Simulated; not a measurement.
ScCu3: balancing the decomposition

Theory: DFT PBE, scalar-relativistic, plane waves, PAW. All cells share a 420 eV cutoff and Γ-centred k meshes spaced at most about 0.3 Å⁻¹ (about 0.25 or finer for metals, 2π included). No spin polarisation.

The zero of energy is the elements' standard structures at the same level; no fitted shifts are applied.

These are static total energies at zero pressure.

A trial structure of ScCu3 (reached from: random cell; relaxed: space group Im-3m (No. 229), a = 5.046 Å) has a formation energy of 0.321 eV/atom. At its composition the lowest mixture among the elements and 3 reference phases computed alike (others may be missing) consists of these:

| phase | source | ΔE_f (eV/atom) |
| --- | --- | --- |
| Cu (solid) | element | 0.000 |
| ScCu2 (I4/mmm) | Materials Project | -0.264 |

Task: Write the balanced decomposition and find its energy per atom, per formula unit and per mole of formula units.

Result: Balancing Sc and Cu gives ScCu3 → Cu + ScCu2. The left side holds 4 atoms, and the products take 1/4 (Cu) and 3/4 (ScCu2) of them. The mixture therefore lies at 1/4 × (0.000) + 3/4 × (-0.264) = -0.198 eV/atom. The reaction energy is -0.198 − (0.321) = -0.519 eV/atom. Times 4 atoms that is -2.076 eV per ScCu3, and times 96.485 it is -200 kJ per mole of ScCu3. Decomposition is downhill, so the trial structure is unstable against this mixture.
